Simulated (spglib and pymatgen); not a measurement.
## TeO$_{2}$ structure problem

A powder of TeO2 is tetragonal.

Simulated powder pattern, Cu Kα, λ = 1.54184 Å (kinematic, ideal powder, no thermal factors, no anomalous dispersion; the 18 strongest lines at most, above 1 %, up to 2θ = 90°):

```csv
2θ (°),I/Imax (%)
21.75,7.8
26.08,75
28.61,11
29.79,100
37.21,19
47.54,7.6
48.37,57
53.64,9.3
55.02,19
60.59,11
61.86,13
62.57,11
74.46,6.3
75.10,9.3
77.40,7.8
80.43,9.9
86.93,5.7
89.16,8.4
```

**Question.** Index the lines and give the lattice centring and cell parameters.

**Answer.** Centring P, a = b = 4.8326 Å, c = 7.6513 Å, α = β = γ = 90.00°. Lines: 21.75° (101), 26.08° (110), 28.61° (111), 29.79° (102), 37.21° (200), 47.54° (004), 48.37° (212), 53.64° (220), 55.02° (114), 60.59° (310), 61.86° (204), 62.57° (302), 74.46° (224), 75.10° (322), 77.40° (106), 80.43° (314), 86.93° (412), 89.16° (216). The structure behind the pattern has space group P4₁2₁2 (No. 92); the lines alone need not fix it.

Structure: Materials Project mp-557, relaxed with DFT. By spglib and pymatgen, symprec 0.01 Å.
